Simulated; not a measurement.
Input:

Input:
```yaml
crystal:
  lattice:
    - [2.262339343, 1.3061622287, 3.8837482373]
    - [-2.262339343, 1.3061622287, 3.8837482373]
    - [0.0, -2.6123244573, 3.8837482373]
  atoms:
    - { symbol: Bi, position: [0.2366439443, 0.2366439443, 0.2366439443] }
    - { symbol: Bi, position: [0.7633560557, 0.7633560557, 0.7633560557] }
kpoints:
  mp_grid: { grid: [11, 11, 11] }
  band_path:
    path:
      - [[0.0, 0.0, 0.0], [0.5, 0.5, 0.5], [0.7579282118, 0.2420717882, 0.5]]  # Γ-T-H_2
      - [[0.5, -0.2420717882, 0.2420717882], [0.5, 0.0, 0.0], [0.0, 0.0, 0.0], [0.3710358941, -0.3710358941, 0.0]]  # H_0-L-Γ-S_0
      - [[0.6289641059, 0.0, 0.3710358941], [0.5, 0.0, 0.5], [0.0, 0.0, 0.0]]  # S_2-F-Γ
    npoints: 16
basis: { xc_grid: 2 }
hamiltonian:
  xc: pbesol
  pseudopotentials: { kind: paw }
scf:
  n_extra_bands: 8
  convergence: { dr2_threshold: 0.0000000001 }
  occupations: { method: gaussian, width: 0.1 }
checkpoint: { write: metal.run }
output:
  forces: true
  stress: true
  eigenvalues: true
  cutoff_correction: 700 eV
  dos:
    e_range: [-15.0, 12.0]
    de: 0.05
    nscf_kmesh: { grid: [17, 17, 17] }
    projected: { site_lists: { cell: [Bi] } }
```

Output (shortened):

```
Pseudopotential: Bi, paw, valence charge 15
Functional definition: PBEsol
Crystal: 2 atoms, lattice volume = 68.858 Å³
Basis set: ecut = 420 eV, 1333 PW (Γ), exchange–correlation on 64×64×64 points (8 copies of the dense FFT grid, shifted against one another)
Bands: 23, of which v1, the nominal top of the filled ones, is band 15 counted from 1 (14 counted from 0)
Symmetry: 12 space group operations
Space group: R-3m (ITA 166), of the structure as read, at distance tolerance 4.1e-5 Å
k-points: 146 of 1331
SCF iter   1: F=—  HF=-24484.007543 eV  |F-HF|=—  |Δ(HF+E_count)|=         —  Δρ=1.80e-3  dr2=2.49e-3  ethr=1.77e-3  ⟨swp⟩=7.5  Hψ=17860  notcnv=0  defer=104
preconditioner: auto → none
SCF iter   2: F=—  HF=-24484.005341 eV  |F-HF|=—  |Δ(HF+E_count)|=   2.20e-3  Δρ=7.49e-4  dr2=3.30e-4  ethr=8.29e-6  ⟨swp⟩=2.2  Hψ=6675  notcnv=0  defer=113
SCF iter   3: F=—  HF=-24484.005344 eV  |F-HF|=—  |Δ(HF+E_count)|=   2.90e-6  Δρ=2.62e-4  dr2=4.35e-5  ethr=1.10e-6  ⟨swp⟩=2.0  Hψ=5093  notcnv=0  defer=113
SCF iter   4: F=—  HF=-24484.005345 eV  |F-HF|=—  |Δ(HF+E_count)|=   1.39e-6  Δρ=9.09e-5  dr2=3.36e-6  ethr=1.45e-7  ⟨swp⟩=2.2  Hψ=5085  notcnv=0  defer=113
SCF iter   5: F=—  HF=-24484.005349 eV  |F-HF|=—  |Δ(HF+E_count)|=   4.29e-6  Δρ=1.85e-5  dr2=1.88e-7  ethr=1.12e-8  ⟨swp⟩=2.0  Hψ=5014  notcnv=0  defer=113
SCF iter   6: F=—  HF=-24484.005361 eV  |F-HF|=—  |Δ(HF+E_count)|=   1.15e-5  Δρ=1.66e-6  dr2=1.18e-9  ethr=6.28e-10  ⟨swp⟩=2.0  Hψ=5095  notcnv=0  defer=113
SCF iter   7: F=-24484.005361 eV  HF=-24484.005361 eV  |F-HF|=3.64e-12  |Δ(HF+E_count)|=  3.17e-10  Δρ=2.50e-7  dr2=1.73e-11  ethr=1.00e-12  ⟨swp⟩=11.3  Hψ=17824  notcnv=0
SCF 1 converged in 7 iterations: F = -24484.005361 eV  dr2 = 1.73e-11
NSCF: frozen V_eff on 115 k-points
NSCF: frozen V_eff on 489 k-points
SCF converged after 7 iterations
Free energy (F): -24484.005361 eV
Harris-Foulkes:  -24484.005361 eV  (|F-HF|=3.64e-12)
Internal energy: -24484.004555 eV  (E = F + TS)
E sigma→0 (E₀):  -24484.004958 eV
Entropy (-TS):   -0.000806 eV (-0.403 meV/atom)
Estimated correction to a cutoff of 700 eV: -0.002756 eV
Fermi energy:    9.867595 eV
--- Per-component energies (eV) ---
  E_band       = -212.766986
  E_kinetic    = 605.676748
  E_local      = -3076.650291  (includes V_loc(G=0)·N_el)
  E_nonlocal   = 1123.003269
  E_hartree    = 998.951032
  E_xc         = -300.301194
  E_vxc        = -288.039856  (∫ρ·V_xc dr)
  E_paw        = -21019.219797  (= ΣΔE_a)
  E_vpaw       = -574.658150  (= ΣTr[D̂ρ^β])
  E_aug_tail   = -0.000933  (compensation charges beyond the density's cutoff)
  E_ewald      = -2815.642894
  E_core_change = 0.179504  (= ΣΔE_core)
  E_smearing   = -0.000806  (= −TS)
  E_closure    =  0.000000  (closes the sum)
  Σ components = -24484.005361   (vs F -24484.005361, Δ=0.00e0)
  [band-id]    e_kinetic+e_local+e_nonlocal+2·e_hartree+e_vxc+e_vpaw+e_augmentation_tail = -212.767147   (vs E_band -212.766986, Δ=-1.61e-4)
--- Forces (eV/Å), atoms counted from 1 ---
  atom   1  Bi     0.00000000     0.00000000     0.00071313
  atom   2  Bi     0.00000000     0.00000000    -0.00071313
  max |Σ_I F_I| component: 1.85e-17 eV/Å
--- Stress (GPa, compression-positive) ---
        0.000984       0.000000       0.000000
        0.000000       0.000984       0.000000
        0.000000       0.000000      -0.003605
  P = ⅓ Tr σ = -0.0005 GPa (-0.005 kbar)
--- Band table (eV; the first three rows and the last of 146) ---
  k-point 0: bands = ["-13.0252", "-13.0252", "-12.8664", "-12.8664", "-12.8551", "-12.6735", "-12.6653", "-12.6653", "-12.5372", "-12.5372", "-3.3222", "2.4803", "8.3565", "8.6255", "8.6255", "12.5934", "12.9142", "12.9142", "15.3653", "15.5403", "15.5403", …
  k-point 1: bands = ["-13.0181", "-13.0169", "-12.8633", "-12.8617", "-12.8508", "-12.6774", "-12.6692", "-12.6682", "-12.5464", "-12.5448", "-3.2429", "2.2857", "8.3974", "8.6278", "8.6422", "12.3978", "12.5268", "12.6887", "15.0244", "15.3401", "15.6371", …
  k-point 2: bands = ["-12.9979", "-12.9927", "-12.8549", "-12.8481", "-12.8380", "-12.6898", "-12.6808", "-12.6760", "-12.5728", "-12.5664", "-3.0068", "1.7600", "8.4709", "8.6427", "8.7196", "11.6289", "12.0286", "12.1498", "14.8386", "15.5694", "16.0232", …
  k-point 145: bands = ["-12.9148", "-12.9126", "-12.8219", "-12.8193", "-12.8043", "-12.7203", "-12.7032", "-12.7021", "-12.6606", "-12.6601", "-1.8539", "-0.2313", "7.8684", "8.9667", "9.2898", "10.4199", "10.8370", "11.8983", "16.7398", "17.8266", …
```

Cost: around 50 core-seconds (rough) on shared cores.

The PBEsol relaxation kept the symmetry of its start. Scalar-relativistic: spin–orbit coupling is off unless named, which matters more the heavier the elements.

Potentials: the later of the program's two PAW sets.

The program is a plane-wave DFT code.
